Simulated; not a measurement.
An input:

Input:
```yaml
crystal:
  lattice:
    - [4.5249308089, 0.0, 0.0]
    - [-2.2624654044, 3.9187050308, 0.0]
    - [0.0, 0.0, 5.9507966729]
  atoms:
    - { symbol: Te, position: [0.267827414, 0.0, 0.3333333333] }
    - { symbol: Te, position: [0.0, 0.267827414, 0.6666666667] }
    - { symbol: Te, position: [0.732172586, 0.732172586, 0.0] }
kpoints:
  mp_grid: { grid: [7, 7, 5] }
  band_path:
    path:
      - [[0.0, 0.0, 0.0], [0.5, 0.0, 0.0], [0.3333333333, 0.3333333333, 0.0], [0.0, 0.0, 0.0], [0.0, 0.0, 0.5], [0.5, 0.0, 0.5], [0.3333333333, 0.3333333333, 0.5], [0.0, 0.0, 0.5]]  # Γ-M-K-Γ-A-L-H-A
      - [[0.5, 0.0, 0.5], [0.5, 0.0, 0.0]]  # L-M
      - [[0.3333333333, 0.3333333333, 0.5], [0.3333333333, 0.3333333333, 0.0]]  # H-K
      - [VBM, CBM]
    npoints: 12
basis: { xc_grid: 2 }
hamiltonian:
  xc: pbe
  pseudopotentials: { kind: paw }
scf:
  n_extra_bands: 8
  convergence: { dr2_threshold: 0.0000000001 }
  occupations: { method: fixed }
checkpoint: { write: static.run }
output:
  forces: true
  stress: true
  eigenvalues: true
  cutoff_correction: 700 eV
  dos:
    e_range: [-15.0, 12.0]
    de: 0.05
    nscf_kmesh: { grid: [11, 11, 7] }
    projected: { site_lists: { cell: [Te] } }
```

Q: How many symmetry operations and irreducible k-points will the run report?

A: 6 operations, 32 of 245 k-points.

Q: With a cutoff of 420 eV, how many plane waves at Γ?

A: 2053.

It took around 100 core-seconds (rough) on shared server cores.

Space group P3_121 (trigonal Se type). Symmetry was held in the PBE relaxation. A crystal of weakly bound chains computed without a dispersion correction: the cell and the soft elastic constants depend strongly on that. Spin–orbit coupling is left out wherever it is not named.

Potentials: the later of the program's two PAW sets.

The program is a plane-wave DFT code.
